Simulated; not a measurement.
NbPS, vacancy hop by nudged elastic band

Run with:

```bash
dft run input.yaml --threads 4 --pin off --max-ram 8192MiB --backend cpu --events-out ev --progress --plain --runs-dir out
```

input.yaml:

```yaml
crystal:
  lattice:
    - [0.0, 0.0, 9.384972]
    - [6.828684, 0.0, 0.0]
    - [1.707171, 5.899126, -2.346243]
  atoms:
    - { symbol: Nb, position: [0.31232061, 0.43838924, 0.24902207] }
    - { symbol: Nb, position: [0.18827742, 0.0634669, 0.75364066] }
    - { symbol: P, position: [0.11354709, 0.24880553, -0.00364653] }
    - { symbol: P, position: [0.3831633, 0.25280319, 0.00145732] }
    - { symbol: S, position: [0.10517309, 0.39092943, 0.4278773] }
    - { symbol: S, position: [0.3952898, 0.10559754, 0.57327939] }
    - { symbol: Nb, position: [0.31223463, 0.93862697, 0.24510951] }
    - { symbol: Nb, position: [0.19020332, 0.5582345, 0.75874369] }
    - { symbol: P, position: [0.1146455, 0.74182558, 0.00830789] }
    - { symbol: S, position: [0.10788984, 0.89508056, 0.42331242] }
    - { symbol: S, position: [0.39472432, 0.59932321, 0.58275151] }
    - { symbol: Nb, position: [0.815034, 0.43568516, 0.2525423] }
    - { symbol: Nb, position: [0.68836474, 0.0662902, 0.74606761] }
    - { symbol: P, position: [0.61989163, 0.24711457, 0.00311984] }
    - { symbol: P, position: [0.88457393, 0.24817473, 0.00165023] }
    - { symbol: S, position: [0.60657864, 0.38807514, 0.4241563] }
    - { symbol: S, position: [0.89516686, 0.10318572, 0.57481709] }
    - { symbol: Nb, position: [0.80934547, 0.93745576, 0.24659971] }
    - { symbol: Nb, position: [0.69016858, 0.56036126, 0.75451667] }
    - { symbol: P, position: [0.61669982, 0.74509629, 0.00394394] }
    - { symbol: P, position: [0.88273496, 0.7476356, 0.00064732] }
    - { symbol: S, position: [0.60489942, 0.89520025, 0.42101523] }
    - { symbol: S, position: [0.89707136, 0.60445492, 0.57163189] }
kpoints:
  mp_grid: { grid: [2, 2, 3] }
magnetization:
  spin_polarized: false
scf:
  occupations: { method: gaussian, width: 0.1 }
hamiltonian:
  pseudopotentials: { kind: paw }
  xc: pbe
basis:
  ecutwfc: 420
neb:
  images: 3
  relax_end_points: true
  climbing: true
  f_tol: 0.1
  max_iterations: 40
  order_check: false
  final_atoms:
    - { symbol: Nb, position: [0.31232061, 0.43838924, 0.24902207] }
    - { symbol: Nb, position: [0.18827742, 0.0634669, 0.75364066] }
    - { symbol: P, position: [0.11354709, 0.24880553, -0.00364653] }
    - { symbol: P, position: [0.3831633, 0.25280319, 0.00145732] }
    - { symbol: S, position: [0.10517309, 0.39092943, 0.4278773] }
    - { symbol: S, position: [0.3952898, 0.10559754, 0.57327939] }
    - { symbol: Nb, position: [0.31223463, 0.93862697, 0.24510951] }
    - { symbol: Nb, position: [0.19020332, 0.5582345, 0.75874369] }
    - { symbol: P, position: [0.1146455, 0.74182558, 0.00830789] }
    - { symbol: S, position: [0.10788984, 0.89508056, 0.42331242] }
    - { symbol: S, position: [0.39472432, 0.59932321, 0.58275151] }
    - { symbol: Nb, position: [0.815034, 0.43568516, 0.2525423] }
    - { symbol: Nb, position: [0.68836474, 0.0662902, 0.74606761] }
    - { symbol: P, position: [0.61989163, 0.24711457, 0.00311984] }
    - { symbol: P, position: [0.88457393, 0.24817473, 0.00165023] }
    - { symbol: S, position: [0.60657864, 0.38807514, 0.4241563] }
    - { symbol: S, position: [0.89516686, 0.10318572, 0.57481709] }
    - { symbol: Nb, position: [0.80934547, 0.93745576, 0.24659971] }
    - { symbol: Nb, position: [0.69016858, 0.56036126, 0.75451667] }
    - { symbol: P, position: [0.3864745, 0.74836724, 0.00433205] }
    - { symbol: P, position: [0.88273496, 0.7476356, 0.00064732] }
    - { symbol: S, position: [0.60489942, 0.89520025, 0.42101523] }
    - { symbol: S, position: [0.89707136, 0.60445492, 0.57163189] }
```

Origin of the cell: a database entry, scaled a little.

The cell is 2×2×1 cells of NbPS with one P taken out; atom 20 (P) hops into the empty site, 2.16 Å away before the end points are relaxed. All atoms were shaken by about 0.02 Å first.

Output (shortened):

```
Warning: neb: disabling space-group detection — the band's intermediate images generally break the endpoint symmetry, so no spatial operation reduces the k-mesh or symmetrises the density, ex […]
Pseudopotentials: kind: paw
Pseudopotential: Nb, paw, valence charge 13, recommended cutoff 420 eV (normal), Nb.paw
Pseudopotential: P, paw, valence charge 5, recommended cutoff 420 eV (normal), P.paw
Pseudopotential: S, paw, valence charge 6, recommended cutoff 420 eV (normal), S.paw
Functional definition: PBE
  exchange = pbe_x(kappa = kappa, mu = beta*pi^2/3)
  correlation = pbe_c(beta = beta)
parallel-image band execution: 3 concurrent image workers
NEB image 0
Crystal: 23 atoms, lattice volume = 378.057 Å³
Basis set: ecut = 420 eV, 7399 PW (Γ), exchange–correlation on 128×96×90 points (8 copies of the dense FFT grid, shifted against one another)
[… 9 lines left out …]
Initial density: superposition of atomic densities (neutral atoms: chi_scale 0, normalization atom), corrected by the library's trained network
Functional: x = pbe(κ = 0.804, μ = 0.219515), c = pbe(β = 0.066725)
SCF iter   1: F=—  HF=-48942.712073 eV  Δρ=7.35e-3  dr2=2.32e-1
SCF iter   2: F=—  HF=-48942.701603 eV  Δρ=3.98e-3  dr2=8.25e-2
SCF iter   3: F=—  HF=-48942.697347 eV  Δρ=7.46e-4  dr2=5.88e-3
[… 2 lines left out …]
SCF iter   6: F=—  HF=-48942.696383 eV  Δρ=2.53e-5  dr2=4.35e-6
SCF iter   7: F=—  HF=-48942.696385 eV  Δρ=6.30e-6  dr2=3.71e-7
SCF iter   8: F=-48942.696385 eV  HF=-48942.696385 eV  Δρ=2.02e-6  dr2=5.75e-8
NEB iter   1: max|band force component| = 6.140e-1 eV/Å  barrier→ = 1.8534 eV  barrier← = 1.8534 eV  Δτ_max = 0.0812 Å  (54 SCF iters)
NEB iter   2: max|band force component| = 3.171e-1 eV/Å  barrier→ = 1.7627 eV  barrier← = 1.7627 eV  CI = image 2  Δτ_max = 0.0288 Å  (22 SCF iters)
NEB iter   3: max|band force component| = 1.141e-1 eV/Å  barrier→ = 1.7458 eV  barrier← = 1.7458 eV  CI = image 2  Δτ_max = 0.0072 Å  (18 SCF iters)
NEB iter   4: max|band force component| = 5.683e-2 eV/Å  barrier→ = 1.7428 eV  barrier← = 1.7428 eV  CI = image 2  Δτ_max = 0.0000 Å  (18 SCF iters)
--- NEB band (5 images, 4 band iterations, 112 SCF iterations, 87 more in tests of the images' electronic states and relaxations of end points) ---
  forward barrier  = 1.742792 eV
  backward barrier = 1.742797 eV
  lagrangian_above_aufbau_ev (what the smearing adds, to first order; not taken off the barriers): saddle image -0.033492 eV, end points -0.036003 and -0.036229 eV
  climbing image's point = of an order that was not read
  energies are F+E_penalty+E_count in eV, relative to image 0
  image     s (Å)  Δ vs image 0  max|band force component| (eV/Å)
      0    0.0000      0.000000                                 —
      1    0.5311      0.775108                          4.477e-2
  *   2    1.0621      1.742792                          5.683e-2
      3    1.5930      0.775481                          4.487e-2
      4    2.1240     -0.000005                                 —
```

The converged band:

| image | path over all atoms (Å) | ΔF (eV) | P x | y | z (Å) |
| --- | --- | --- | --- | --- | --- |
| 0 | 0.00 | 0.000 | 5.11 | -0.01 | 5.72 |
| 1 | 0.53 | 0.775 | 5.11 | 0.00 | 5.22 |
| 2 | 1.06 | 1.743 | 5.11 | 0.01 | 4.70 |
| 3 | 1.59 | 0.775 | 5.11 | 0.01 | 4.17 |
| 4 | 2.12 | 0.000 | 5.11 | 0.02 | 3.67 |

Highest image (2), forces in eV/Å:

```xyz
23
Lattice="0.000 0.000 9.385 6.829 0.000 0.000 1.707 5.899 -2.346" Properties=species:S:1:pos:R:3:forces:R:3 pbc="T T T" image=2
Nb    3.412    1.488    2.364    0.017    0.003   -0.001
Nb    1.672    4.413    0.039   -0.015   -0.006    0.003
P     1.690   -0.007    1.117    0.001    0.007   -0.021
P     1.689    0.005    3.586    0.003   -0.007    0.011
S     3.405    2.508    0.004   -0.001   -0.017    0.006
S     1.693    3.384    2.353   -0.002    0.007    0.006
Nb    6.808    1.473    2.361   -0.018   -0.002   -0.006
Nb    5.128    4.414    0.038    0.016    0.008   -0.002
P     5.111    0.002    1.204    0.001   -0.001    0.057
S     6.818    2.491    0.004    0.001   -0.008    0.003
S     5.114    3.389    2.354    0.004    0.001    0.001
Nb    3.430    1.497    7.007    0.015    0.006   -0.003
Nb    1.692    4.422    4.682   -0.018   -0.003    0.000
P     1.707    0.006    5.805   -0.003    0.007   -0.011
P     1.705    0.018    8.275   -0.001   -0.007    0.021
S     3.410    2.526    4.692    0.002   -0.007   -0.006
S     1.698    3.402    7.041    0.001    0.017   -0.005
Nb    6.804    1.496    7.006   -0.015   -0.007    0.003
Nb    5.123    4.436    4.683    0.018    0.002    0.007
P     5.112    0.005    4.696    0.000    0.000    0.000
P     5.113    0.009    8.187   -0.001    0.001   -0.057
S     6.818    2.521    4.691   -0.005    0.000   -0.002
S     5.114    3.419    7.041   -0.001    0.008   -0.004
```

Barrier of this path: 1.74 eV forwards, 1.74 eV backwards, after 4 band iterations.

Caveats: no moments, though an odd count or open d shells may carry them; the k mesh is coarse if the cell is a metal; a small cell with a neutral vacancy and no spin, whose shape can make like sites unlike; the cell is held at a rescaled volume, and strain moves barriers; the hop was drawn among near neighbours and need not be the easiest path; few images and a loose tolerance, and neither the top nor the ends were tested for their order.

It ran for 4.5 min on 4 threads of Arm Neoverse V1, on a shared host, peak memory 2 GiB, from the program's own first density.
